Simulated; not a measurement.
Candidates compared on computed values. The current through a thin insulator falls as exp(−2kd), with k the slowest decay constant of states in the gap.

sapphire serves as the reference. The Fermi level is put at mid-gap. Of the planes computed for each crystal, the one with the slowest decay is listed. Wanted: the thickness for 4 decades of attenuation, and how many decades a 1.0 nm film gains over the reference.

Levels of theory (unnamed code with an older set of its potentials): plane, in the cell as filed, gap, decay constant k, slowest state: r²SCAN, complex band structure, on cells taken as filed or relaxed beforehand.

Whether these are the forms stable at ambient conditions was not checked: BaZnF4 (Cmc2₁, oS24); TiN2H8F6 (P-3m1, hP17); YSF (P6₃/mmc, hP12). Cells under pressure at the level used (negative: too large): TiN2H8F6 (P-3m1, hP17) −3 GPa, sapphire −7 GPa. Spin–orbit coupling is left out unless named; no shift is given for BaZnF4 (Cmc2₁, oS24), YSF (P6₃/mmc, hP12).

| crystal | plane, in the cell as filed | gap on the mesh (eV) | k at mid-gap (1/Å) | planes computed | slowest state |
|---|---|---|---|---|---|
| BaZnF4 (Cmc2₁, oS24) | (010) | 5.41 | 0.479 | 3 | at Γ |
| TiN2H8F6 (P-3m1, hP17) | (001) | 5.38 | 0.546 | 2 | at Γ |
| sapphire (α-Al2O3), reference | (100) | 6.76 | 0.394 | 1 | at Γ |
| YSF (P6₃/mmc, hP12) | (001) | 2.98 | 0.266 | 1 | at Γ |
| KZnF3 (cubic perovskite) | (111) | 4.63 | 0.440 | 3 | at Γ |

Definitions used: decades per nm = 2k × 10 Å/ln 10 = 8.686 k; thickness = 4/(decades per nm); extra decades of a 1.0 nm film = 1.0 × (row − reference).

Problem. Work out decades per nm, thickness and decades beyond the reference for KZnF3.

Solution. 
decades per nm: 8.686 × 0.440 = 3.822; thickness: 4/3.822 = 1.05 nm; decades beyond the reference: 1.0 × (3.822 − 3.422) = 0.4.

Problem. Rank all rows by decades per nm, highest first.

Solution. The same steps for every row:

```
crystal                        decades per nm  thickness (nm)  decades beyond the reference
-----------------------------  --------------  --------------  ----------------------------
BaZnF4 (Cmc2₁, oS24)                    4.161            0.96                           0.7
TiN2H8F6 (P-3m1, hP17)                  4.743            0.84                           1.3
sapphire (α-Al2O3), reference           3.422            1.17                           0.0
YSF (P6₃/mmc, hP12)                     2.310            1.73                          −1.1
KZnF3 (cubic perovskite)                3.822            1.05                           0.4
```

In order of decades per nm, highest first: TiN2H8F6 (P-3m1, hP17) (4.743 ± 0.28), BaZnF4 (Cmc2₁, oS24) (4.161 ± 0.25) ≈ KZnF3 (3.822 ± 0.23), sapphire (3.422 ± 0.21), YSF (P6₃/mmc, hP12) (2.310 ± 0.14). The ± follows from allowances picked for this note (decay constant k 6 %), carried to first order and added in quadrature; ≈ joins neighbours closer than their two ± added in quadrature. At the edge of that rule, so that a last digit could turn the call: KZnF3 and BaZnF4 (Cmc2₁, oS24). On this figure 3 of 4 candidates do clearly better than the reference.

The gaps are the functional's own, as a rule smaller than measured ones, and k shrinks with them; planes not computed could decay more slowly; interface matching and symmetry filtering by the electrodes are not included. Where several phases of a formula are at hand, those over 0.1 eV/atom above the lowest were not drawn (by r²SCAN where it compared them, else by the largest value; a layered or molecular lowest phase counts only with a dispersion term); other phases could lie lower still. Crystals of Pb, Bi, Tl or Hg, those whose gap spin–orbit coupling moves by over 0.3 eV, and those of Te, I or Sb with no such test at hand were not drawn. Values belong to the structures named, which need not be the stable ones; other polymorphs differ. The rows are a sample and no shortlist: familiar crystals first, some related and some not, whatever their agreement with measurement; tables with many equal figures were not kept. Limits of the draw: gap over 1 eV, no layered crystals, primitive or conventional cells alone; no unfamiliar magnets, and cubic perovskites only if shown or known to be stable. As a rule kept out of such tables: 4f compounds, open-shell compounds run without a Hubbard term, cells found unstable in the tests at hand, cells close to a higher symmetry, and runs set to a pressure or over 12 % in volume from the crystal's fullest run.
